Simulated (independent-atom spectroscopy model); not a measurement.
X-ray reflectivity of Sc / Fe / Bi₂Se₃ / SrTiO₃

Simulated: specular X-ray reflectivity by Parratt recursion with Névot-Croce roughness and Henke factors; no beam divergence or background; θ is the grazing angle of incidence, not 2θ. Photon energy 8047.8 eV; layers from the top.

```csv
layer,density (g/cm³),thickness (nm),roughness of its top (nm)
Sc,2.73,2.4,0.8
Fe,6.83,3.34,0.14
Bi₂Se₃,6.39,11.1,0.19
SrTiO₃,5.12,substrate,0.82
```

(θ (°), log₁₀ R): (0.100, -0.03), (0.150, -0.05), (0.200, -0.07), (0.250, -0.10), (0.300, -0.20), (0.350, -0.61), (0.400, -1.08), (0.450, -1.43), (0.500, -1.63), (0.550, -1.82), (0.600, -2.07), (0.650, -2.36), (0.700, -2.61), (0.750, -2.79), (0.800, -2.94), (0.850, -3.11), (0.900, -3.30), (0.950, -3.49), (1.000, -3.64), (1.050, -3.72), (1.100, -3.76), (1.150, -3.82), (1.200, -3.93), (1.250, -4.08), (1.300, -4.22), (1.350, -4.29), (1.400, -4.31), (1.450, -4.34), (1.500, -4.38), (1.550, -4.40), (1.600, -4.38), (1.650, -4.34), (1.700, -4.32), (1.750, -4.32), (1.800, -4.34), (1.850, -4.36), (1.900, -4.39), (1.950, -4.42), (2.000, -4.46), (2.050, -4.51), (2.100, -4.57), (2.150, -4.64), (2.200, -4.72), (2.250, -4.80), (2.300, -4.88), (2.350, -4.97), (2.400, -5.07), (2.450, -5.18), (2.500, -5.28), (2.550, -5.38)

The reflectivity stays below one half from 0.35° on. Away from its ends the grid shows 1 minimum deeper than 0.02 in log₁₀ R, and log₁₀ R is -5.4 at 2.55°.
